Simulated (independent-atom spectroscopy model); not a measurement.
# Ion backscattering of Li₆Co₅Ni₃O₁₆

Material: Li₆Co₅Ni₃O₁₆, density 4.982 g/cm³ (from a DFT-relaxed cell). Calculated for a thin film: kinematic factor at the mean atomic weight, Rutherford cross section in the laboratory frame with L'Ecuyer screening, area = atoms × cross section. Energy loss, isotope splitting and nuclear resonances are left out, resolution is ideal, and atoms about as light as the ion give no peak.

Conditions: 2 MeV ⁴He ions, scattering angle 160°.

```
energy (keV)  assignment  relative intensity  kinematic factor  cross section (b/sr)
         155          Li                0.70            0.0773               0.00575
         742           O                25.2            0.3708                0.0780
        1534          Ni                64.5            0.7672                  1.07
        1536          Co               100.0            0.7681                 0.991
```

Problem. How do the shares of the listed intensity compare with the atomic fractions?

Solution. Co: 52.5 % of the intensity, 16.7 % of the atoms; Ni: 33.9 % of the intensity, 10.0 % of the atoms; O: 13.2 % of the intensity, 53.3 % of the atoms; Li: 0.4 % of the intensity, 20.0 % of the atoms. The Rutherford cross section grows roughly as Z².
